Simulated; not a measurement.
hypothetical ZrSe₂ (fluorite)

```cif
data_Se8Zr4
_chemical_formula_sum 'Zr4 Se8'
_space_group_name_H-M_alt 'Fm-3m'
_space_group_IT_number 225
_space_group_name_Hall '-F 4 2 3'
_cell_length_a 6.50751
_cell_length_b 6.50751
_cell_length_c 6.50751
_cell_angle_alpha 90.000
_cell_angle_beta 90.000
_cell_angle_gamma 90.000
loop_
_atom_site_label
_atom_site_type_symbol
_atom_site_symmetry_multiplicity
_atom_site_Wyckoff_symbol
_atom_site_fract_x
_atom_site_fract_y
_atom_site_fract_z
_atom_site_occupancy
Zr1 Zr 4 a 0.00000 0.00000 0.00000 1
Se1 Se 8 c 0.25000 0.25000 0.25000 1
```
(The calculation used a cell of 3 atoms; values per cell refer to that cell.)

Two coordinates are scanned: the volume, and the ratio of the stretch along z (the conventional c axis) to the stretch across it. Atoms keep their fractional coordinates.

Level of theory: PBEsol (plane waves to 420 eV, PAW, scalar-relativistic). k mesh 12×12×12 (Γ-centred), Fermi-Dirac smearing 0.05 eV. Stress and pressure are positive under compression. With partly filled bands, the response to shear is sensitive to the k mesh, so small differences along c/a are uncertain. ZrSe2 is run without spin polarisation. ZrSe2 was placed on the fluorite prototype; in this space group it isn't among the measured cells at hand, so it is a hypothetical phase, unless it forms under other conditions; the measured ambient cells at hand have space group No. 164. ZrSe2 was relaxed with its symmetry unable to fall.

Problem. Give the computed σzz − σxx (GPa) at all points of the grid V/V₀ = 0.960, 0.973, 0.987, 1.000, 1.013, 1.027, 1.040 by (c/a)/(c/a)₀ = 0.920, 0.947, 0.973, 1.000, 1.027, 1.053, 1.080.

Solution. σzz − σxx (GPa), with V/V₀ across and (c/a)/(c/a)₀ down:

```tsv
(c/a)/(c/a)₀ \ V/V₀	0.960	0.973	0.987	1.000	1.013	1.027	1.040
0.920	6.9	7.1	7.2	7.3	7.4	7.5	7.5
0.947	5.5	5.5	5.5	5.5	5.5	5.5	5.5
0.973	2.7	2.7	2.7	2.7	2.7	2.7	2.7
1.000	0.0	0.0	0.0	0.0	0.0	0.0	0.0
1.027	-2.6	-2.6	-2.6	-2.6	-2.6	-2.6	-2.6
1.053	-5.5	-5.4	-5.4	-5.4	-5.4	-5.3	-5.3
1.080	-8.2	-8.2	-8.2	-8.2	-8.1	-8.1	-8.1
```

(Under strain, the slope of the energy per volume gives the stress and its curvature an elastic modulus.)
